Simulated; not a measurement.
Two-dimensional Ga$_{2}$OS$_{2}$, first-principles data

Ga$_{2}$OS$_{2}$:
```
CELL_PARAMETERS angstrom
      3.40968     0.00000     0.00000
     -1.70484     2.95287     0.00000
      0.00000     0.00000    38.00000
ATOMIC_POSITIONS crystal
  O  0.33333 0.66667 0.42625
  Ga 0.66667 0.33333 0.43977
  S  0.66667 0.33333 0.49942
  Ga 0.00000 0.00000 0.54033
  S  0.33333 0.66667 0.57375
```
The layer is periodic in x and y and isolated along z.

Method: DFT-PBE with PAW potentials. Lattice and atoms are relaxed at this level; other levels are named.

Structure:

| Quantity | Result |
|---|---|
| In-plane lattice | a = 3.410 Å |
| Distance between the outermost nuclei | 5.61 Å |

Electronic structure:

| Item | Result |
|---|---|
| Electronic character | metallic |
| Work function | 6.35 from the upper, 4.56 eV from the lower vacuum level |
| Step of the vacuum level across the layer | 1.79 eV |
| Gap with spin–orbit coupling | none |

Phonons:

| Quantity | Result |
|---|---|
| Highest zone-centre frequency | 388 cm⁻¹ |
| Dynamical stability at Γ | no clearly imaginary mode |

Space group P3m1 (polar In2Se3 (zinc-blende-like, planes O-Ga-S-Ga-S)-type). The layer was typed in or built on a layer type; whether it exists free-standing was not checked. The PBE relaxation kept the symmetry of its start. As this level gives no gap, phonon frequencies hold no LO–TO term and depend on the k-mesh and smearing (Fermi–Dirac, 0.1 eV here). Scalar-relativistic: spin–orbit coupling is off unless named, which matters more the heavier the elements.

Potentials: the later of the program's two PAW sets.
